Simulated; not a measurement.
CaI$_{2}$:
```cif
data_CaI2
_chemical_formula_sum 'Ca1 I2'
_space_group_name_H-M_alt 'P-3m1'
_space_group_IT_number 164
_space_group_name_Hall '-P 3 2"'
_cell_length_a 4.54350
_cell_length_b 4.54350
_cell_length_c 7.87067
_cell_angle_alpha 90.000
_cell_angle_beta 90.000
_cell_angle_gamma 120.000
loop_
_atom_site_label
_atom_site_type_symbol
_atom_site_symmetry_multiplicity
_atom_site_Wyckoff_symbol
_atom_site_fract_x
_atom_site_fract_y
_atom_site_fract_z
_atom_site_occupancy
Ca1 Ca 1 a 0.00000 0.00000 0.00000 1
I1 I 2 d 0.33333 0.66667 0.22402 1
```

Relaxed at zero pressure with the unnamed program at the PBE level (PAW).

Q: The volume is raised by 9 % and shape and atoms relax at that volume. What pressure results, and how do the axes share the change?

A: -0.1 GPa; a 0.1 %, b 0.1 %, c 8.7 %; the energy rises by 1 meV/atom.

Q: The gap sampled on the k-mesh is 3.93 eV before. And after?

A: 3.95 eV.

Q: Give the new structure.

A: 
Space group P-3m1 (No. 164); a = b = 4.550 Å, c = 8.554 Å, α = β = 90.00°, γ = 120.00°

```
atom  site  symmetry       x       y       z
----  ----  --------  ------  ------  ------
Ca      1a      -3m.  0.0000  0.0000  0.0000
I       2d       3m.  0.3333  0.6667  0.2061
```

The phase is kept; no other phase was compared at this pressure.

The workflow started from an entry of the Crystallography Open Database (COD). Its standing as an ambient phase is unchecked. Symmetry was held in the PBE relaxation; whether a distortion lowers the energy is not shown. The volume lies over 15 % above that of the usual cell of this phase: another minimum, or an error of the functional. A crystal of weakly bound layers computed without a dispersion correction: the cell and the soft elastic constants depend strongly on that. Scalar-relativistic: spin–orbit coupling is off unless named, which matters more the heavier the elements.

Potentials: the later of the program's two PAW sets.
